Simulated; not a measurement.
The energy that a pulse needs to warm a small volume, and the thermal time constant, scale with heat capacity per volume.

The yardstick is sapphire. A cube of 10 nm edge is warmed by 100 K from 300 K, with the heat capacity held at its 300 K value. All rows have a gap.

Where the numbers come from: C_V, highest phonon, zero-point energy, vibrational entropy: LDA, harmonic phonons over the whole zone; volume per atom: LDA, relaxed cell.

Runs started from generated or typed cells of the structure named: sapphire. Whether these are the forms stable at ambient conditions was not checked: CdI2 (P-3m1, hP12). Zr3N4 (I-43d) is the cubic form made at high pressure, here at zero pressure. Spin–orbit coupling is left out unless named. LDA has no dispersion term, so the spacing of layers, chains or molecules in CdI2 (P-3m1, hP12), GaS can be off by several percent.

Working rules: share of the Dulong–Petit value = C_V/24.94; C per volume = C_V/(0.6022 V); energy = C per volume × edge³ × ΔT, with 1 nm³ = 10⁻²¹ cm³.

| crystal | C_V at 300 K (J/(K·mol of atoms)) | V (Å³/atom) | highest phonon (cm⁻¹) | zero-point energy (meV/atom) | vibrational entropy at 300 K (J/(K·mol of atoms)) | share of 3R (%) | C per volume (J/(K·cm³)) | energy (fJ) |
|---|---|---|---|---|---|---|---|---|
| sapphire (α-Al2O3), reference | 15.8 | 8.32 | 898 | 93 | 10.3 | 63 | 3.154 | 0.32 |
| CdI2 (P-3m1, hP12) | 24.6 | 33.31 | 150 | 15 | 51.4 | ___ | ___ | ___ |
| GaS (P6₃/mmc) | 22.3 | 20.63 | 376 | 41 | 29.0 | ___ | ___ | ___ |
| Zr3N4 (I-43d) | 18.5 | 10.54 | 684 | 72 | 16.3 | ___ | ___ | ___ |

### Question
Complete the blanks.

### Answer

- Zr3N4: share of 3R: 100 × 18.5/24.94 = 74 %; heat capacity per volume: 18.5/(0.6022 × 10.54) = 2.915 J/(K·cm³); energy: 2.915 × 10³ × 100 × 10⁻⁶ = 0.29 fJ.
- CdI2 (P-3m1, hP12): share of 3R: 100 × 24.6/24.94 = 99 %; heat capacity per volume: 24.6/(0.6022 × 33.31) = 1.226 J/(K·cm³); energy: 1.226 × 10³ × 100 × 10⁻⁶ = 0.12 fJ.
- GaS: share of 3R: 100 × 22.3/24.94 = 89 %; heat capacity per volume: 22.3/(0.6022 × 20.63) = 1.795 J/(K·cm³); energy: 1.795 × 10³ × 100 × 10⁻⁶ = 0.18 fJ.

Ranking by heat capacity per volume, lowest first: CdI2 (P-3m1, hP12) (1.226 ± 0.066), GaS (1.795 ± 0.097), Zr3N4 (2.915 ± 0.16), sapphire (3.154 ± 0.17). The ± follows from allowances picked for this note (C_V 2 %, volume per atom 4 %, 3 % for the model), carried to first order and added in quadrature; ≈ joins neighbours closer than their two ± added in quadrature. At the edge of that rule, so that a last digit could turn the call: sapphire and Zr3N4. CdI2 and GaS need clearly less energy than the reference; Zr3N4 is too close to it for a firm call.

Constant-volume harmonic values; C_P is higher, by little in stiff crystals and by several percent in soft ones. Where several phases of a formula are at hand, those over 0.1 eV/atom above the lowest were not drawn (by r²SCAN where it compared them, else by the largest value; a layered or molecular lowest phase counts only with a dispersion term); other phases could lie lower still. The rows are a sample and no shortlist: familiar crystals first, some related and some not, whatever their agreement with measurement; tables with many equal figures were not kept. Limits of the draw: crystals with a gap; no unfamiliar magnets, and cubic perovskites only if shown or known to be stable. As a rule kept out of such tables: 4f compounds, open-shell compounds run without a Hubbard term, cells found unstable in the tests at hand, cells close to a higher symmetry, and runs set to a pressure or over 12 % in volume from the crystal's fullest run.
